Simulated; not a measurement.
Data:

KYTe2:
```
KYTe2
1.0
    2.24899     1.29845     8.24159
   -2.24899     1.29845     8.24159
    0.00000    -2.59691     8.24159
K Y Te
1 1 2
Cartesian
  0.00000   0.00000  12.36239
  0.00000   0.00000   0.00000
  0.00000   0.00000   6.52449
  0.00000   0.00000  18.20029
```

This is the PBE-relaxed structure.

**Question.** All from PBE in a plane-wave PAW code, unless another level is named. Give the band gap.

**Answer.** 1.33 eV (indirect).

**Question.** Give the smallest direct gap on the standard path.

**Answer.** 2.17 eV.

**Question.** Give the formation energy from the elements (no fitted shifts).

**Answer.** -1.42 eV/atom.

**Question.** What about the conduction-band minimum?

**Answer.** at F (3 equivalent valleys).

Space group R-3m. The first step of the workflow began from a Materials Project structure, measured or hypothetical; the Crystallography Open Database copy checked does not list it. Its standing as an ambient phase is unchecked. The cell was relaxed with PBE under the symmetry of its start; whether a distortion lowers the energy is not shown. No spin polarisation was allowed. The references are the lowest solids computed at this level, not always the standard phases. Scalar-relativistic: spin–orbit coupling is off unless named, which matters more the heavier the elements.

Potentials: the later of the program's two PAW sets.
